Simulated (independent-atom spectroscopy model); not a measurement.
## X-ray reflectivity of C / SrTiO₃

Model calculation of the specular X-ray reflectivity by Parratt recursion with Névot-Croce roughness and Henke factors; no beam divergence or background; θ is the grazing angle of incidence, not 2θ. Photon energy 8047.8 eV; layers from the top.

| layer | density (g/cm³) | thickness (nm) | roughness of its top (nm) |
| --- | --- | --- | --- |
| C | 1.93 | 3.39 | 0.69 |
| SrTiO₃ | 5.12 | substrate | 0.19 |

(θ (°), log₁₀ R): (0.100, -0.01), (0.150, -0.01), (0.200, -0.02), (0.250, -0.04), (0.300, -0.12), (0.350, -0.94), (0.400, -1.50), (0.450, -1.93), (0.500, -2.32), (0.550, -2.70), (0.600, -3.05), (0.650, -3.35), (0.700, -3.55), (0.750, -3.62), (0.800, -3.61), (0.850, -3.59), (0.900, -3.58), (0.950, -3.58), (1.000, -3.59), (1.050, -3.62), (1.100, -3.65), (1.150, -3.70), (1.200, -3.76), (1.250, -3.83), (1.300, -3.91), (1.350, -3.99), (1.400, -4.08), (1.450, -4.17), (1.500, -4.27), (1.550, -4.37), (1.600, -4.48), (1.650, -4.58), (1.700, -4.69), (1.750, -4.78), (1.800, -4.87), (1.850, -4.94), (1.900, -5.00), (1.950, -5.05), (2.000, -5.10), (2.050, -5.13), (2.100, -5.16), (2.150, -5.19), (2.200, -5.22), (2.250, -5.24), (2.300, -5.27), (2.350, -5.31), (2.400, -5.34), (2.450, -5.38), (2.500, -5.42), (2.550, -5.47), (2.600, -5.51), (2.650, -5.55), (2.700, -5.60), (2.750, -5.64), (2.800, -5.69), (2.850, -5.73), (2.900, -5.78), (2.950, -5.82), (3.000, -5.86), (3.050, -5.90)

The reflectivity stays below one half from 0.35° on. Away from its ends the grid shows 1 minimum deeper than 0.02 in log₁₀ R, and log₁₀ R is -5.9 at 3.05°.
